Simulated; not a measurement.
Input:

Input:
```yaml
crystal:
  lattice:
    - [2.1693099257, 1.2524516695, 3.8932462261]
    - [-2.1693099257, 1.2524516695, 3.8932462261]
    - [0.0, -2.5049033391, 3.8932462261]
  atoms:
    - { symbol: Sb, position: [0.2308242818, 0.2308242818, 0.2308242818] }
    - { symbol: Sb, position: [0.7691757182, 0.7691757182, 0.7691757182] }
kpoints:
  mp_grid: { grid: [11, 11, 11] }
hamiltonian:
  xc: r2scan
  pseudopotentials: { kind: paw }
scf:
  occupations: { method: gaussian, width: 0.05 }
relax:
  f_tol: 0.01
  max_steps: 60
  cell: { stress_tol: 0.008 }
output: { eigenvalues: true }
```

Output (shortened):

```
Pseudopotential: Sb, paw, valence charge 15
Functional definition: r2SCAN
Crystal: 2 atoms, lattice volume = 63.467 Å³
Basis set: ecut = 500 eV, 1593 PW (Γ), exchange–correlation on 144×144×144 points (64 copies of the dense FFT grid, shifted against one another)
Bands: 19, of which v1, the nominal top of the filled ones, is band 15 counted from 1 (14 counted from 0)
Symmetry: 12 space group operations
Space group: R-3m (ITA 166), of the structure as read, at distance tolerance 4.0e-5 Å
k-points: 146 of 1331
the last iteration of the SCF fills more bands at one k-point than at another …
SCF 1 converged in 6 iterations: F = -12998.253496 eV  dr2 = 1.52e-8
relax step   1: F+E_penalty+E_count = -12998.25349643 eV  Δ(F+E_penalty+E_count) = +0.000e0 eV  max|allowed force component| = 2.502e-2 eV/Å  Δτ_max = 0.0000 Å  P = -0.016 GPa  Ω = 63.467 Å³  (6 SCF iters, dr2 threshold 1.00e-7 eV, accepted)
Crystal: 2 atoms, lattice volume = 63.353 Å³
the last iteration of the SCF fills more bands at one k-point than at another …
SCF 2 converged in 4 iterations: F = -12998.253626 eV  dr2 = 1.46e-8
relax step   2: F+E_penalty+E_count = -12998.25362642 eV  Δ(F+E_penalty+E_count) = -1.300e-4 eV  max|allowed force component| = 1.594e-2 eV/Å  Δτ_max = 0.0048 Å  P = -0.073 GPa  Ω = 63.353 Å³  energy of the carried Pulay correction = +5.138e-6 eV  (4 SCF …
Crystal: 2 atoms, lattice volume = 63.256 Å³
the last iteration of the SCF fills more bands at one k-point than at another …
SCF 3 converged in 3 iterations: F = -12998.253729 eV  dr2 = 7.04e-8
relax step   3: F+E_penalty+E_count = -12998.25372917 eV  Δ(F+E_penalty+E_count) = -1.028e-4 eV  max|allowed force component| = 5.858e-3 eV/Å  Δτ_max = 0.0004 Å  P = -0.026 GPa  Ω = 63.256 Å³  energy of the carried Pulay correction = +9.539e-6 eV  (3 SCF …
Crystal: 2 atoms, lattice volume = 63.187 Å³
the last iteration of the SCF fills more bands at one k-point than at another …
SCF 4 converged in 4 iterations: F = -12998.253765 eV  dr2 = 1.33e-8
relax step   4: F+E_penalty+E_count = -12998.25376458 eV  Δ(F+E_penalty+E_count) = -3.540e-5 eV  max|allowed force component| = 1.327e-4 eV/Å  Δτ_max = 0.0007 Å  P = -0.014 GPa  Ω = 63.187 Å³  energy of the carried Pulay correction = +1.267e-5 eV  (4 SCF …
Crystal: 2 atoms, lattice volume = 63.164 Å³
the last iteration of the SCF fills more bands at one k-point than at another …
SCF 5 converged in 4 iterations: F = -12998.253767 eV  dr2 = 2.90e-10
relax step   5: F+E_penalty+E_count = -12998.25376664 eV  Δ(F+E_penalty+E_count) = -2.060e-6 eV  max|allowed force component| = 9.407e-5 eV/Å  Δτ_max = 0.0002 Å  P = +0.000 GPa  Ω = 63.164 Å³  energy of the carried Pulay correction = +1.369e-5 eV  (4 SCF …
Crystal: 2 atoms, lattice volume = 63.164 Å³
the last iteration of the SCF fills more bands at one k-point than at another …
SCF 6 converged in 6 iterations: F = -12998.253754 eV  dr2 = 6.61e-14
relax step   6: F+E_penalty+E_count = -12998.25375440 eV  Δ(F+E_penalty+E_count) = +1.224e-5 eV  max|allowed force component| = 9.000e-5 eV/Å  Δτ_max = 0.0000 Å  P =  0.000 GPa  Ω = 63.164 Å³  stress off target by 1.00e-3 GPa  SCF on the basis re-selected at …
SCF converged after 6 iterations
Stability not checked: this state was not tested for a lower state beside it, because too few of the mixer's solves of this state at the end of the SCF gave a …
Free energy (F): -12998.253754 eV
Harris-Foulkes:  -12998.253754 eV  (|F-HF|=0.00e0)
Internal energy: -12998.253744 eV  (E = F + TS)
E sigma→0 (E₀):  -12998.253749 eV
Entropy (-TS):   -0.000011 eV (-0.005 meV/atom)
Fermi energy:    9.532590 eV
--- Per-component energies (eV) ---
  E_band       = -377.558066
  E_kinetic    = 411.549826
  E_local      = -3275.273310  (includes V_loc(G=0)·N_el)
  E_nonlocal   = 725.747082
  E_hartree    = 1482.129914
  E_xc         = -254.061195
  E_vxc        = -204.665410  (∫ρ·V_xc dr)
  E_paw        = -9203.563552  (= ΣΔE_a)
  E_vpaw       = -1013.016363  (= ΣTr[D̂ρ^β])
  E_aug_tail   = -0.000001  (compensation charges beyond the density's cutoff)
  E_vtau       = 13.840273  (kinetic-family band-sum trace: ∫τ·v_τ [+ j·A + Jᵃ·Aᵃ] dr)
  E_ewald      = -2885.794581
  E_core_change = 1.012074  (= ΣΔE_core)
  E_smearing   = -0.000011  (= −TS)
  E_closure    = 0.000000  (closes the sum)
  Σ components = -12998.253754   (vs F -12998.253754, Δ=0.00e0)
--- Forces (eV/Å), atoms counted from 1 ---
  atom   1  Sb     0.00000000     0.00000000    -0.00009000
  atom   2  Sb     0.00000000     0.00000000     0.00009000
  max |Σ_I F_I| component: 2.78e-17 eV/Å
--- Stress (GPa, compression-positive) ---
        0.000058       0.000000       0.000000
        0.000000       0.000058       0.000000
        0.000000       0.000000      -0.001002
  P = ⅓ Tr σ = -0.0003 GPa (-0.003 kbar)
--- Band table (eV; the first three rows and the last of 146) ---
  k-point 0: bands = ["-20.8892", "-20.8892", "-20.8019", "-20.8019", "-20.7689", "-20.6866", "-20.6866", "-20.6770", "-20.6078", "-20.6078", "-3.6591", "4.3305", "7.1589", "7.4802", "7.4802", "11.3285", "12.0373", "12.0373", "15.0276"]
  k-point 1: bands = ["-20.8864", "-20.8846", "-20.8004", "-20.7991", "-20.7671", "-20.6888", "-20.6878", "-20.6793", "-20.6122", "-20.6108", "-3.5662", "3.9327", "7.1996", "7.4472", "7.5954", "11.3514", "11.8174", "11.8611", "14.5697"]
  k-point 2: bands = ["-20.8786", "-20.8712", "-20.7963", "-20.7909", "-20.7618", "-20.6951", "-20.6923", "-20.6850", "-20.6247", "-20.6194", "-3.2887", "3.0058", "7.1842", "7.3675", "7.9189", "11.0847", "11.3601", "11.3978", "14.3757"]
  k-point 145: bands = ["-20.8507", "-20.8492", "-20.7874", "-20.7860", "-20.7536", "-20.6973", "-20.6962", "-20.6911", "-20.6520", "-20.6506", "-2.2168", "0.3791", "6.8396", "7.6444", "8.9940", "10.0572", "10.0956", "11.6394", "16.2455"]
--- Relaxed structure (5 steps of the walk, 5 accepted, 1 SCFs on fresh bases) ---
  F+E_penalty+E_count = -12998.25375440 eV   max|allowed force component| = 9.000e-5 eV/Å   (the final SCF, on the basis selected at the relaxed cell)
  cell:  # Å, volume = 63.1644 Å³
    - [2.170862963064407, 1.2533483160824603, 3.8691625735326087]
    - [-2.170862963064407, 1.2533483160824603, 3.8691625735326087]
    - [0.0, -2.5066966322146116, 3.8691625735165123]
  atoms:
    - { symbol: Sb, position: [0.23134467437355993, 0.23134467437355993, 0.23134467437355993] }
    - { symbol: Sb, position: [0.7686553256264402, 0.7686553256264402, 0.7686553256264403] }
```

Cost: around 100 core-seconds (rough) on shared cores.

Symmetry was held in the r²SCAN relaxation. Scalar-relativistic: spin–orbit coupling is off unless named, which matters more the heavier the elements.

Potentials: the later of the program's two PAW sets.

The program is a plane-wave DFT code.
